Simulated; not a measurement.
A relaxed structure of SiRu. Space group Pm-3m (No. 221), CsCl type. Method: r2SCAN (plane waves to 500 eV, PAW, scalar-relativistic).

Space group Pm-3m (No. 221); a = b = c = 2.9131 Å, α = β = γ = 90.00°

```tsv
atom	site	symmetry	x	y	z
Si	1b	m-3m	0.5000	0.5000	0.5000
Ru	1a	m-3m	0.0000	0.0000	0.0000
```

For SiRu, the volume per atom is 12.36 Å³, the band gap comes out as no gap (metallic) and the density of states at the Fermi level comes out as about 0.16 states/eV/atom (0.05 eV Fermi–Dirac broadening, 16×16×16 k-mesh). The shortest distances is Ru–Si 2.52 Å; Si–Si 2.91 Å; Ru–Ru 2.91 Å and the k-mesh is 16×16×16.

Band energies at high-symmetry points (eV from the Fermi level; labels of this space group; no spin-orbit coupling), from −5 eV up to 2.4 eV:

```
point                            energies
-----  ----------------------------------
Γ                       -1.20 -1.20 -1.20
X            -4.48 -3.76 -3.76 -0.85 1.13
M      -4.92 -4.78 -4.78 -2.87 -2.87 0.61
R                         -3.25 0.72 0.72
```

No spin polarisation in the result.

The run could not lose the symmetry of its start.

The first start was generated by placing the elements on the sites of a structure type. Materials Project lists a structure of SiRu in the same space group, Pm-3m (No. 221); the sites were not compared with it, nor with measured phases.
